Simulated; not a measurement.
YN (rock salt, Fm-3m), r²SCAN in a plane-wave PAW code: ε∞ = 9.57, cell volume 29.34 Å³. Infrared-active transverse modes:

```csv
ω_TO (cm⁻¹),oscillator strength S_xx (e²/amu)
194.4,1.521
```

Q: Compute the static dielectric constant.

A: Each mode adds (4.921e7/V) S/ω²: 67.47. So ε0 = 77.0.

Q: What LO frequency does the Lyddane–Sachs–Teller relation give?

A: ω_LO = ω_TO √(ε0/ε∞) = 552 cm⁻¹.

Symmetry was held in the r²SCAN relaxation; of distortions, only those at the zone centre were tested. No spin polarisation was allowed. Scalar-relativistic: spin–orbit coupling is off unless named, which matters more the heavier the elements.

Potentials: the later of the program's two PAW sets.
